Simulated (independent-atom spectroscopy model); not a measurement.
## SiCu₈Se₆: X-ray fluorescence

Material: SiCu₈Se₆, density 6.24 g/cm³ (from a DFT-relaxed cell). Simulated primary fluorescence of a thick homogeneous sample (Sherman equation, xraylib cascade cross sections); no secondary enhancement or detector response. Only a fixed set of main lines is modelled (Kα, Kβ; from Sc Lℓ, Lη, Lα, Lβ1-4,6,15, Lγ1-3; from Gd Mα and Mβ, which are rough), and Siegbahn partners within 80 eV are merged at their weighted mean. Lines under 1 keV or 0.3 % are left out.

Conditions: 15 keV photons, incidence 45°, take-off 45° from the surface.

```
energy (keV)  assignment  relative intensity  depth (μm)
       8.041    Cu Kα1,2                73.1         7.5
       8.905    Cu Kβ1,3                10.9         8.4
      11.208    Se Kα1,2               100.0         6.2
      12.494    Se Kβ1,3                17.3         7.1
      12.652      Se Kβ2                0.96         7.2
```

The depth is the 1/e sampling depth of each line in this geometry.

Task: How do the shares of the listed intensity compare with the atomic fractions?

Result: Se: 58.5 % of the intensity, 40.0 % of the atoms; Cu: 41.5 % of the intensity, 53.3 % of the atoms. Excitation, fluorescence yield and absorption in the matrix differ from line to line. No peak is listed for Si (not excited, outside the range or under the cut).
